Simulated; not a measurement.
## Calculated ¹¹B NMR of the central transition for BH₅NCl

Cell: a measured structure from the Crystallography Open Database (COD), its atoms then relaxed with PBE in this cell.

```cif
data_BH5NCl
_symmetry_space_group_name_H-M 'Cmc2_1'
_symmetry_Int_Tables_number 36
_cell_length_a 6.7034
_cell_length_b 5.9235
_cell_length_c 8.2920
_cell_angle_alpha 90.000
_cell_angle_beta 90.000
_cell_angle_gamma 90.000
loop_
_atom_site_label
_atom_site_type_symbol
_atom_site_symmetry_multiplicity
_atom_site_Wyckoff_symbol
_atom_site_fract_x
_atom_site_fract_y
_atom_site_fract_z
B B 4 a 0.5000 0.6494 0.9773
H3 H 8 b 0.6512 0.6802 0.9015
H7 H 4 a 0.5000 0.2882 0.9513
H9 H 8 b 0.3757 0.3661 0.1146
N N 4 a 0.5000 0.4009 0.0459
Cl Cl 4 a 0.5000 0.8488 0.1586
```

One atom of each set is listed; the run and its k-mesh use a cell of 16 atoms with edges of 4.47, 4.47, 8.29 Å.

All values are calculated (DFT, PBE, plane waves and PAW, scalar-relativistic, 420 eV cutoff, Γ-centred 7×7×4 k-points, Fermi–Dirac smearing 0.05 eV), not measured.

¹¹B has I = 3/2 and Q = 40.59 mb (Pyykkö 2018); at 23.5 T its Larmor frequency is ν₀ = 321.1 MHz. Only the quadrupole interaction is simulated: positions count from each site's isotropic chemical shift, and J coupling is left out, as are shift anisotropy and dipolar coupling, which fast spinning averages.

(1) Simulate the second-order pattern (fast magic-angle spinning, Gaussian broadening 0.03 kHz) of site B (2 H at 1.21 Å, 1 N at 1.58 Å, 1 Cl at 1.91 Å).

## Answers

(1) The calculation gives C_Q = -2.20 MHz and η = 0.92, so ν_Q = 1.10 MHz and the centre of gravity lies at -1.50 ppm (-0.482 kHz).

offset (kHz), height and a bar:
```
   -1.137          0 
   -1.106          0 
   -1.075          4 #
   -1.044         10 ###
   -1.013         16 #####
   -0.982         17 #####
   -0.951         18 #####
   -0.920         18 #####
   -0.890         19 ######
   -0.859         20 ######
   -0.828         20 ######
   -0.797         21 ######
   -0.766         22 #######
   -0.735         24 #######
   -0.704         25 ########
   -0.673         27 ########
   -0.642         30 #########
   -0.611         43 #############
   -0.580         73 ######################
   -0.549         96 #############################
   -0.519        100 ##############################
   -0.488         93 ############################
   -0.457         70 #####################
   -0.426         58 #################
   -0.395         51 ###############
   -0.364         46 ##############
   -0.333         42 #############
   -0.302         39 ############
   -0.271         37 ###########
   -0.240         35 ##########
   -0.209         33 ##########
   -0.179         31 #########
   -0.148         30 #########
   -0.117         29 #########
   -0.086         28 ########
   -0.055         27 ########
   -0.024         24 #######
    0.007          8 ##
    0.038          0 
    0.069          0
```

The entry's hydrogen positions were far off; the other atoms hardly move on relaxation.

The relaxation (6 steps) took 2.1 min of wall time (2.1 min of CPU time) and 0.54 GiB at its peak, on 1 thread of Arm Neoverse V1 (aarch64; 8 cores open to the job, memory cap 2.5 GiB, no GPU), a shared host with a load of 0.8 a core.
